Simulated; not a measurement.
MoRu (rock salt), relaxed and computed with several functionals (plane waves, PAW).

```json
[
 {"functional": "r²SCAN", "a (Å)": "5.072", "ΔH_f (eV/atom)": "0.90", "B₀ by P(V) fit (GPa)": "230"},
 {"functional": "PBEsol", "a (Å)": "5.043", "ΔH_f (eV/atom)": "0.95", "B₀ by P(V) fit (GPa)": "236"},
 {"functional": "PBE", "a (Å)": "…", "ΔH_f (eV/atom)": "…", "B₀ by P(V) fit (GPa)": "…"}
]
```

**Question.** Fill in the missing entries.

**Answer.** 
- PBE, a (Å): 5.101
- PBE, ΔH_f (eV/atom): 0.88
- PBE, B₀ by P(V) fit (GPa): 214

Typed or built starts, not in the databases checked: MoRu, rock salt. Unstable at this level: MoRu, rock salt with r²SCAN; MoRu, rock salt with PBEsol. All cells were relaxed under the symmetry of their starts (and spin orders); stability against distortions was not tested throughout. Rows with no word on spin ran without spin polarisation. Spin–orbit coupling is left out wherever it is not named.

Potentials: the earlier of the program's two PAW sets. The files were generated under PBE; for other functionals the program regenerates the frozen cores, and for LDA and PBEsol the local potential too.

The program is a plane-wave DFT code.

Formation energies count from the lowest solids of the elements computed at the same level, not from gases.
